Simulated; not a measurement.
Ag in space group Fd-3m (No. 227; Ag on 8a, Ag on 16d) under volume change, plane-wave PAW PBEsol, scaled uniformly.

| V (Å³/atom) | E − E(relaxed) (meV/atom) | P (GPa) |
|---|---|---|
| 16.271 | 56.7 | 12.52 |
| 16.807 | 23.5 | 7.50 |
| 17.343 | 5.5 | 3.38 |
| 17.880 | 0.0 | 0.00 |
| 18.416 | 4.8 | -2.77 |
| 18.953 | 18.0 | -5.04 |
| 19.489 | 38.1 | -6.89 |

What does a third-order Birch–Murnaghan fit give for V₀, B₀ and B′?

V₀ = 17.88 Å³/atom, B₀ = 102 GPa, B′ = 5.6.

The start of the workflow was typed in or built on a structure type; neither database checked (COD, Materials Project) lists it. It is not the phase usual at ambient conditions (space group No. 225). Symmetry was held in the PBEsol relaxation. At this level the phase is dynamically unstable (imaginary phonons). No spin polarisation was allowed.

Potentials: the earlier of the program's two PAW sets. The files were generated under PBE; for other functionals the program regenerates the frozen cores, and for LDA and PBEsol the local potential too.
